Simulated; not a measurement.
AlRu (rock salt) was relaxed and computed twice (plane waves, PAW), once with PBE and once with PBEsol.

```tsv
	run 1	run 2
cell	a = b = c = 4.930 Å, α = β = γ = 90.00°	a = 4.9817 Å, b = 4.9817 Å, c = 4.9817 Å, α = 90.00°, β = 90.00°, γ = 90.00°
ΔH_f (eV/atom)	0.22	0.15
B₀ by P(V) fit (GPa)	156	144
```

### Question
Which run used which functional?

### Answer
Run 1 is PBEsol, run 2 is PBE.

Typed or built starts, not in the databases checked: AlRu, rock salt. Unstable at this level: AlRu, rock salt with PBEsol. All cells were relaxed under the symmetry of their starts (and spin orders); stability against distortions was not tested throughout. Rows with no word on spin ran without spin polarisation. Spin–orbit coupling is left out wherever it is not named.

Potentials: the earlier of the program's two PAW sets. The files were generated under PBE; for other functionals the program regenerates the frozen cores, and for LDA and PBEsol the local potential too.

The program is a plane-wave DFT code.

Formation energies count from the lowest solids of the elements computed at the same level, not from gases.
